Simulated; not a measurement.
An input:

Input:
```yaml
crystal:
  lattice:
    - [-3.4942600338, 3.4942600338, 3.4942600338]
    - [3.4942600338, -3.4942600338, 3.4942600338]
    - [3.4942600338, 3.4942600338, -3.4942600338]
  atoms:
    - { symbol: As, position: [0.0, 0.25, 0.5] }
    - { symbol: As, position: [0.25, 0.5, 0.0] }
    - { symbol: As, position: [0.5, 0.0, 0.25] }
    - { symbol: As, position: [0.25, 0.25, 0.25] }
kpoints:
  mp_grid: { grid: [8, 8, 8] }
basis: { xc_grid: 2 }
hamiltonian:
  xc: pbe
  pseudopotentials: { kind: paw }
scf:
  occupations: { method: gaussian, width: 0.05 }
relax:
  f_tol: 0.01
  max_steps: 60
  cell: { stress_tol: 0.004 }
output: { eigenvalues: true }
```

Problem. How many symmetry operations and irreducible k-points will the run report?

Solution. 24 operations, 29 of 512 k-points.

Problem. With a cutoff of 420 eV, how many plane waves at Γ?

Solution. 3367.

It took about 80 core-seconds (a rough figure) on shared server cores.

Space group I4_132. The start of the workflow was typed in or built on a structure type; neither database checked (COD, Materials Project) lists it. It is not the phase usual at ambient conditions (space group No. 166). Symmetry was held in the PBE relaxation; its stability against distortions is not shown here.

Potentials: the later of the program's two PAW sets.

The program is a plane-wave DFT code.
